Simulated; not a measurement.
Input file for the program:

Input:
```yaml
crystal:
  lattice:
    - [6.4987021262, 0.0, 0.0]
    - [-3.2493510631, 5.6280411329, 0.0]
    - [0.0, 0.0, 4.1544552102]
  atoms:
    - { symbol: Y, position: [0.0, 0.6455577339, 0.0] }
    - { symbol: Y, position: [0.6455577339, 0.0, 0.0] }
    - { symbol: Y, position: [0.3544422661, 0.3544422661, 0.0] }
    - { symbol: Si, position: [0.6666666667, 0.3333333333, 0.5] }
    - { symbol: Si, position: [0.3333333333, 0.6666666667, 0.5] }
    - { symbol: Si, position: [0.0, 0.2626148074, 0.5] }
    - { symbol: Si, position: [0.2626148074, 0.0, 0.5] }
    - { symbol: Si, position: [0.7373851926, 0.7373851926, 0.5] }
kpoints:
  mp_grid: { grid: [7, 7, 10] }
hamiltonian:
  xc: pbesol
  pseudopotentials: { paw: { folder: ./paw }, kind: paw }
scf:
  occupations: { method: fermi_dirac, width: 0.1 }
phonons:
  method: dfpt
  response_accuracy: low
  eigenvectors: true
  rigid_motions: translations
```

Output (shortened):

```
Pseudopotential: Y, paw, valence charge 11
Pseudopotential: Si, paw, valence charge 4
Functional definition: PBEsol
Crystal: 8 atoms, lattice volume = 151.949 Å³
Basis set: ecut = 420 eV, 2941 PW (Γ), exchange–correlation on 90×90×60 points (8 copies of the dense FFT grid, shifted against one another)
Bands: 35, of which v1, the nominal top of the filled ones, is band 27 counted from 1 (26 counted from 0)
Symmetry: 12 space group operations
k-points: 150 of 490 (irreducible under 2 space group operations, time reversal used)
SCF iter   1: F=—  HF=-14499.281239 eV  |F-HF|=—  |Δ(HF+E_count)|=         —  Δρ=2.27e-2  dr2=1.01e0  ethr=3.10e-3  ⟨swp⟩=7.1  Hψ=25551  notcnv=0
preconditioner: auto → Kerker (q_TF=auto, 2.289 Å⁻¹)
SCF iter   2: F=—  HF=-14499.100782 eV  |F-HF|=—  |Δ(HF+E_count)|=   1.80e-1  Δρ=1.40e-2  dr2=3.85e-1  ethr=1.90e-3  ⟨swp⟩=1.7  Hψ=6658  notcnv=0
SCF iter   3: F=—  HF=-14498.994354 eV  |F-HF|=—  |Δ(HF+E_count)|=   1.06e-1  Δρ=1.46e-3  dr2=4.34e-3  ethr=7.26e-4  ⟨swp⟩=2.4  Hψ=8492  notcnv=0
SCF iter   4: F=—  HF=-14498.993551 eV  |F-HF|=—  |Δ(HF+E_count)|=   8.04e-4  Δρ=3.39e-4  dr2=3.54e-4  ethr=8.18e-6  ⟨swp⟩=2.2  Hψ=7393  notcnv=0
SCF iter   5: F=—  HF=-14498.993498 eV  |F-HF|=—  |Δ(HF+E_count)|=   5.24e-5  Δρ=8.79e-5  dr2=2.65e-5  ethr=6.69e-7  ⟨swp⟩=2.6  Hψ=7030  notcnv=0
SCF iter   6: F=—  HF=-14498.993493 eV  |F-HF|=—  |Δ(HF+E_count)|=   4.90e-6  Δρ=1.76e-5  dr2=1.02e-6  ethr=5.00e-8  ⟨swp⟩=2.1  Hψ=6578  notcnv=0
SCF iter   7: F=—  HF=-14498.993495 eV  |F-HF|=—  |Δ(HF+E_count)|=   1.26e-6  Δρ=3.64e-6  dr2=2.55e-8  ethr=1.92e-9  ⟨swp⟩=2.2  Hψ=7399  notcnv=0
SCF iter   8: F=—  HF=-14498.993495 eV  |F-HF|=—  |Δ(HF+E_count)|=   2.37e-9  Δρ=5.85e-7  dr2=7.23e-10  ethr=4.82e-11  ⟨swp⟩=2.4  Hψ=8465  notcnv=0
SCF iter  10: F=-14498.993495 eV  HF=-14498.993495 eV  |F-HF|=1.82e-12  |Δ(HF+E_count)|=    0.00e0  Δρ=2.19e-8  dr2=7.58e-13  ethr=1.00e-12  ⟨swp⟩=6.5  Hψ=22601  notcnv=0
SCF 1 converged in 10 iterations: F = -14498.993495 eV  dr2 = 7.58e-13
DFPT response loops at Γ: preconditioner auto → Kerker (q_TF=auto, 2.289 Å⁻¹) (partly filled bands, converged f_vac=0.000) …
SCF converged after 10 iterations
Free energy (F): -14498.993495 eV
Harris-Foulkes:  -14498.993495 eV  (|F-HF|=1.82e-12)
Internal energy: -14498.899554 eV  (E = F + TS)
E sigma→0 (E₀):  -14498.946524 eV
Entropy (-TS):   -0.093941 eV (-11.743 meV/atom)
Fermi energy:    11.155084 eV
--- Per-component energies (eV) ---
  E_band       = -193.487092
  E_kinetic    = 1163.756258
  E_local      = -1731.320310  (includes V_loc(G=0)·N_el)
  E_nonlocal   = 197.016228
  E_hartree    = 583.794557
  E_xc         = -819.951989
  E_vxc        = -865.233085  (∫ρ·V_xc dr)
  E_paw        = -10779.209238  (= ΣΔE_a)
  E_vpaw       = -125.295545  (= ΣTr[D̂ρ^β])
  E_aug_tail   = 0.000251  (compensation charges beyond the density's cutoff)
  E_ewald      = -3113.589434
  E_core_change = 0.604123  (= ΣΔE_core)
  E_smearing   = -0.093941  (= −TS)
  E_closure    = 0.000000  (closes the sum)
  Σ components = -14498.993495   (vs F -14498.993495, Δ=0.00e0)
  [band-id]    e_kinetic+e_local+e_nonlocal+2·e_hartree+e_vxc+e_vpaw+e_augmentation_tail = -193.487090   (vs E_band -193.487092, Δ=2.68e-6)
--- Band table (eV; the first three rows and the last of 150) ---
  k-point 0: bands = ["-30.9735", "-30.9381", "-30.9381", "-11.2512", "-11.1652", "-11.1652", "-11.1444", "-11.0788", "-11.0688", "-11.0688", "-10.9019", "-10.9019", "-0.4716", "3.1151", "3.3306", "3.3306", "4.7925", "5.5074", "5.5074", "8.9322", "9.0805", …
  k-point 1: bands = ["-30.9730", "-30.9377", "-30.9377", "-11.2484", "-11.1629", "-11.1629", "-11.1605", "-11.0798", "-11.0798", "-11.0770", "-10.9009", "-10.9009", "-0.3845", "3.0728", "3.3074", "3.3074", "4.7808", "5.6150", "5.6150", "8.2473", "8.8938", …
  k-point 2: bands = ["-30.9718", "-30.9366", "-30.9366", "-11.2410", "-11.2023", "-11.1569", "-11.1569", "-11.1083", "-11.1083", "-11.0724", "-10.8983", "-10.8983", "-0.1433", "2.9640", "3.2466", "3.2466", "4.7493", "5.9136", "5.9136", "7.2469", "8.8208", …
  k-point 149: bands = ["-30.9576", "-30.9422", "-30.9366", "-11.2664", "-11.2407", "-11.2111", "-11.1948", "-11.1693", "-11.0415", "-11.0152", "-10.9586", "-10.9239", "0.9667", "1.6328", "2.3260", "4.4834", "5.6682", "6.2655", "7.3854", "7.4826", "7.6080", …
--- Phonons (Γ-DFPT): 6 representative perturbations + reference, on 150 of 490 k-points (Σ response iterations 18) ---
  ASR residual: 2.718e-4 → 0.000e0 eV/Å²; symmetrization residual: 4.642e-5 eV/Å²
  ASR residual per site (eV/Å²): 2.59e-4 2.72e-4 2.59e-4 1.11e-4 1.11e-4 1.07e-4 1.38e-4 1.07e-4
  Γ frequencies (cm⁻¹): 0.00 0.00 0.00 113.68 113.68 125.12 174.25 174.25 183.30 183.30 185.61 199.95 233.53 251.89 251.89 254.10 254.10 258.99 293.48 325.16 358.44 358.44 395.56 395.56
  non-analytic LO–TO correction: not included (Born effective charges unavailable; polar crystals: no LO–TO splitting at Γ)
```

Cost: around 8 core-minutes (rough) on shared cores.

Space group P-62m. The start of the workflow was typed in or built on a structure type; neither database checked (COD, Materials Project) lists it. Whether it is the stable phase at ambient conditions was not checked. The PBEsol relaxation kept the symmetry of its start; of distortions, only those at the zone centre were tested. No spin polarisation was allowed. As this level gives no gap, phonon frequencies hold no LO–TO term and depend on the k-mesh and smearing (Fermi–Dirac, 0.1 eV here). Scalar-relativistic: spin–orbit coupling is off unless named, which matters more the heavier the elements.

Potentials: the earlier of the program's two PAW sets. The files were generated under PBE; for other functionals the program regenerates the frozen cores, and for LDA and PBEsol the local potential too.

The program is a plane-wave DFT code.
